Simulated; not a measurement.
Question: Each is relaxed and computed with an electronic-structure code at the r²SCAN level (PAW). Which is the only metal?
A) FeGe, nearly CsCl type
B) BaGaGeH, P3m1 (Ba on 1b, Ga on 1a, Ge on 1c, H on 1a)
C) FeLi2Nb4O12, P1 (Pearson symbol aP19)
D) SiGe, R-3m (Si on 6c, Ge on 6c)

Answer: A, FeGe, nearly CsCl type. FeGe: metal; BaGaGeH: gap 0.56 eV; FeLi2Nb4O12: gap 0.60 eV (indirect); SiGe: gap 0.65 eV (indirect). Spin orders computed, not proven ground states: FeGe, nearly CsCl type antiferromagnetic; FeLi2Nb4O12, P1 (Pearson symbol aP19) ferromagnetic. Constructed cells (a structure type filled with these elements, in neither database checked): FeGe, nearly CsCl type. Typed or built starts, not in the databases checked: FeLi2Nb4O12, P1 (Pearson symbol aP19); SiGe, R-3m (Si on 6c, Ge on 6c). Standing as an ambient phase not checked: BaGaGeH, P3m1 (Ba on 1b, Ga on 1a, Ge on 1c, H on 1a). All cells were relaxed under the symmetry of their starts (and spin orders); stability against distortions was not tested throughout. Cells of antiferromagnets are given as chemical subcells. No Hubbard U is applied. Scalar-relativistic: spin–orbit coupling is off unless named, which matters more the heavier the elements.

Potentials: the later of the program's two PAW sets.
